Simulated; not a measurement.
**How far is this InP from the hull?**

The calculation used an electronic-structure code, DFT PBE, scalar-relativistic, plane waves, PAW. Settings: cutoff 420 eV, Γ-centred meshes spaced at most about 0.3 Å⁻¹, and about 0.25 Å⁻¹ or finer for metals (2π included), Gaussian smearing. No spin polarisation.

Energies over the elements count from the elements' standard structures at the same level, with no fitted energy shifts. The references include black phosphorus.

These are static total energies at zero pressure. No dispersion correction is applied, so the spacing and binding between layers, chains or molecules are poorly described (Cmmm), and this can change margins and order among such cells. The reference form of P is held partly by dispersion forces, which this level lacks.

The competitors are the elements and 2 reference phases of this chemical system (from databases or known types: InP, InP3), relaxed at the same level; other known phases may be missing.

The candidate was reached from: SbPb type (Cmmm).

```cif
data_structure
_symmetry_space_group_name_H-M 'Cmmm'
_symmetry_Int_Tables_number 65
_cell_length_a 3.9066
_cell_length_b 6.0771
_cell_length_c 3.7511
_cell_angle_alpha 90.000
_cell_angle_beta 90.000
_cell_angle_gamma 90.000
_cell_volume 89.06
loop_
_atom_site_label
_atom_site_type_symbol
_atom_site_symmetry_multiplicity
_atom_site_Wyckoff_symbol
_atom_site_fract_x
_atom_site_fract_y
_atom_site_fract_z
_atom_site_occupancy
In1 In 2 c 0.50000 0.00000 0.50000 1
P1 P 2 a 0.00000 0.00000 0.00000 1
```

Question: Where does it stand against these competitors?

Answer: Not the lowest form: another structure of the same formula lies lower. Its formation energy is 0.326 eV/atom. The lowest competing phase at this composition is this:

```tsv
phase	space group	source	share of atoms	ΔE_f (eV/atom)
InP	F-43m (No. 216)	Materials Project	1.0000	-0.245
```

The candidate lies 0.57 eV/atom above this phase. The candidate matches no cell in the subsets of the Crystallography Open Database and the Materials Project at hand. The margin is far too high for a likely synthesis.
